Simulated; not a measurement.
Fe₃SiTe₂:
```
CELL_PARAMETERS angstrom
      3.96815     0.00000     0.00000
     -1.98408     3.43652     0.00000
      0.00000     0.00000    37.00000
ATOMIC_POSITIONS crystal
  Fe 0.00000 0.00000 0.53280
  Fe 0.00000 0.00000 0.46720
  Fe 0.33333 0.66667 0.50000
  Si 0.66667 0.33333 0.50000
  Te 0.33333 0.66667 0.56959
  Te 0.33333 0.66667 0.43041
```
The run is spin-polarised; directions of the spins, atom by atom: ↑ ↑ ↑ 0 0 0.
The layer is periodic in x and y and isolated along z.

Relaxed with PBE.

Question: Tabulate the total density of states from plane-wave PAW PBE.

Answer: States/eV per cell of 6 atoms, means over 0.25 eV bins, energy of the bin centre from the Fermi level.

| E (eV) | total |
|---|---|
| -7.85 | 0.00 |
| -7.60 | 0.00 |
| -7.35 | 0.00 |
| -7.10 | 0.00 |
| -6.85 | 0.00 |
| -6.60 | 0.37 |
| -6.35 | 1.14 |
| -6.10 | 1.67 |
| -5.85 | 2.02 |
| -5.60 | 3.03 |
| -5.35 | 3.75 |
| -5.10 | 3.74 |
| -4.85 | 3.66 |
| -4.60 | 3.21 |
| -4.35 | 4.16 |
| -4.10 | 4.59 |
| -3.85 | 7.81 |
| -3.60 | 7.28 |
| -3.35 | 5.30 |
| -3.10 | 9.46 |
| -2.85 | 8.77 |
| -2.60 | 11.00 |
| -2.35 | 4.79 |
| -2.10 | 3.28 |
| -1.85 | 7.21 |
| -1.60 | 9.14 |
| -1.35 | 7.06 |
| -1.10 | 5.61 |
| -0.85 | 9.99 |
| -0.60 | 3.03 |
| -0.35 | 2.39 |
| -0.10 | 2.88 |
| 0.15 | 8.89 |
| 0.40 | 8.42 |
| 0.65 | 4.10 |
| 0.90 | 1.93 |
| 1.15 | 5.30 |
| 1.40 | 3.68 |
| 1.65 | 3.91 |
| 1.90 | 2.91 |
| 2.15 | 5.68 |
| 2.40 | 2.49 |
| 2.65 | 2.37 |
| 2.90 | 3.52 |
| 3.15 | 1.58 |
| 3.40 | 0.80 |
| 3.65 | 1.79 |

Space group P-6m2 (Fe3GeTe2-type). The layer was typed in or built on a layer type; whether it exists free-standing was not checked. The cell was relaxed with PBE under the symmetry of its start; its stability against distortions is not shown here. The final state is ferromagnetic, chosen from 2 collinear starts compared on coarse meshes (ties went to the first, and starts can fall back to one state), not a proven ground state. No Hubbard U is applied. Spin–orbit coupling is left out wherever it is not named.

Potentials: the later of the program's two PAW sets.
